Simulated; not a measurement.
B in space group Pm-3m (No. 221; B on 6f) at seven volumes, DFT-PBEsol with PAW potentials, atoms relaxed in a fixed cubic cell at each. One row is withheld.

| V (Å³/atom) | P (GPa) |
|---|---|
| 10.795 | 14.16 |
| 11.151 | 8.80 |
| 11.507 | 4.11 |
| 11.862 | 0.00 |
| 12.218 | -3.60 |
| 12.574 | ? |
| 12.930 | -9.53 |

Task: Fit the shown pressures and predict the withheld one.

Result: Third-order Birch–Murnaghan: P = (3/2)B₀(x^(7/2) − x^(5/2))[1 + (3/4)(B′ − 4)(x − 1)] with x = (V₀/V)^(2/3). Least squares on the six rows gives V₀ = 11.862 Å³/atom, B₀ = 128.1 GPa, B′ = 3.39. At V = 12.574, x = 0.9619 and P = -6.76 GPa. The run itself gave -6.76 GPa.

The start of the workflow was typed in or built on a structure type; neither database checked (COD, Materials Project) lists it. It is not the phase usual at ambient conditions (space group No. 166). Symmetry was held in the PBEsol relaxation; whether a distortion lowers the energy is not shown.

Potentials: the earlier of the program's two PAW sets. The files were generated under PBE; for other functionals the program regenerates the frozen cores, and for LDA and PBEsol the local potential too.
